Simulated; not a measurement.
BaBrF:
```
BaBrF
1.0
    4.52588     0.00000     0.00000
    0.00000     4.52588     0.00000
    0.00000     0.00000     7.46969
Ba Br F
2 2 2
Direct
  0.00000   0.50000   0.80984
  0.50000   0.00000   0.19016
  0.50000   0.00000   0.65103
  0.00000   0.50000   0.34897
  0.50000   0.50000   0.00000
  0.00000   0.00000   0.00000
```

Relaxed with r²SCAN. Special points in fractions of this cell's reciprocal vectors: Γ (0.000, 0.000, 0.000); X (0.000, 0.500, 0.000); M (0.500, 0.500, 0.000); Z (0.000, 0.000, 0.500); R (0.000, 0.500, 0.500); A (0.500, 0.500, 0.500).

Task: List the band energies nearest the valence-band maximum at these points for the unnamed program at the r²SCAN with spin–orbit coupling level (PAW).

Result: In eV from the valence-band maximum; about four levels below and three above (degenerate sets whole), none deeper than 8.9 eV; points with the same levels are listed once.

```
k                    below                above
-  -----------------------  -------------------
Γ    -0.03 -0.03 0.00 0.00  5.23 5.23 6.00 6.00
X  -0.43 -0.43 -0.43 -0.43  6.34 6.34 6.34 6.34
M  -0.42 -0.42 -0.42 -0.42  6.73 6.73 6.73 6.73
Z  -0.29 -0.29 -0.06 -0.06  5.86 5.86 5.92 5.92
R  -0.40 -0.40 -0.40 -0.40  6.56 6.56 6.56 6.56
A  -0.41 -0.41 -0.41 -0.41  7.34 7.34 7.34 7.34
```

Space group P4/nmm. The workflow started from a Materials Project entry (that database holds measured and hypothetical structures alike); the Crystallography Open Database files this formula in space group No. 129, but the cells were not matched. Whether it is the stable phase at ambient conditions was not checked. The cell was relaxed with r²SCAN under the symmetry of its start; its stability against distortions is not shown here.

Potentials: the later of the program's two PAW sets.
